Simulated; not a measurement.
AgI (zinc blende), relaxed with PBEsol (plane waves, PAW): a = 6.4500 Å, b = 6.4500 Å, c = 6.4500 Å, α = 90.00°, β = 90.00°, γ = 90.00°.

```
Property                         Result
-------------------------------  ------
gap (eV)                           1.20
ΔH_f (eV/atom)                    -0.19
B₀ by P(V) fit (GPa)               34.2
K_Hill (GPa)                       34.2
G_Hill (GPa)                        6.5
ε∞                                 5.58
electron conductivity mass (mₑ)    0.15
Θ_D (K)                             111
```

**Question.** The same phase is relaxed and computed with r²SCAN in the same code. What are the cell and these values now?

**Answer.** a = b = c = 6.576 Å, α = β = γ = 90.00°.

* **gap (eV)**: 1.82
* **ΔH_f (eV/atom)**: -0.31
* **B₀ by P(V) fit (GPa)**: 29.1
* **K_Hill (GPa)**: 29.1
* **G_Hill (GPa)**: 5.0
* **ε∞**: 4.64
* **electron conductivity mass (mₑ)**: 0.20
* **Θ_D (K)**: 98.1

All cells were relaxed under the symmetry of their starts (and spin orders); stability against distortions was not tested throughout. Rows with no word on spin ran without spin polarisation. Spin–orbit coupling is left out wherever it is not named.

Potentials: the earlier of the program's two PAW sets. The files were generated under PBE; for other functionals the program regenerates the frozen cores, and for LDA and PBEsol the local potential too.

The program is a plane-wave DFT code.

Formation energies count from the lowest solids of the elements computed at the same level, not from gases.
